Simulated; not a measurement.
TlBr (rock salt), conventional cell a = 6.5597 Å, b = 6.5597 Å, c = 6.5597 Å, α = 90.00°, β = 90.00°, γ = 90.00°. The calculation uses the primitive cell of 2 atoms, to which meshes and values per cell refer.

Two coordinates are scanned: the volume, and the ratio of the stretch along z (the conventional c axis) to the stretch across it. Atoms keep their fractional coordinates.

Computed with PBEsol (plane waves to 420 eV, PAW, scalar-relativistic). k mesh 9×9×9 (Γ-centred), Fermi-Dirac smearing 0.05 eV. E stands for the smeared free energy. Spin-orbit coupling is left out, though Tl is heavy. This structure of TlBr comes from the Materials Project and wasn't matched to a measured cell, so whether it has been observed is unchecked; the measured ambient cells at hand have space group No. 221. TlBr was relaxed with its symmetry unable to fall.

Changes of ΔE (kJ/mol of atoms) from the point V/V₀ = 1.000, (c/a)/(c/a)₀ = 1.000 when one coordinate moves alone (two changes are said to add if the coupling is within 5 % of the smaller one, nearly so within 20 %):

| point | change |
|---|---|
| V/V₀ = 1.000, (c/a)/(c/a)₀ = 0.960 | 0.519 |
| V/V₀ = 1.000, (c/a)/(c/a)₀ = 0.980 | 0.123 |
| V/V₀ = 0.960, (c/a)/(c/a)₀ = 1.000 | 0.385 |
| V/V₀ = 0.980, (c/a)/(c/a)₀ = 1.000 | 0.092 |
| V/V₀ = 1.020, (c/a)/(c/a)₀ = 1.000 | 0.087 |
| V/V₀ = 1.040, (c/a)/(c/a)₀ = 1.000 | 0.331 |
| V/V₀ = 1.000, (c/a)/(c/a)₀ = 1.020 | 0.112 |
| V/V₀ = 1.000, (c/a)/(c/a)₀ = 1.040 | 0.425 |

Q: What is the change at V/V₀ = 1.040, (c/a)/(c/a)₀ = 0.960, where both move, and how far is it from the sum?

A: The sum of the single changes is 0.331 + (0.519) = 0.850; the calculation gives 0.756, so the coupling contributes -0.094 (over 20 % of the smaller single change, not additive).

(Under strain, the slope of the energy per volume gives the stress and its curvature an elastic modulus.)
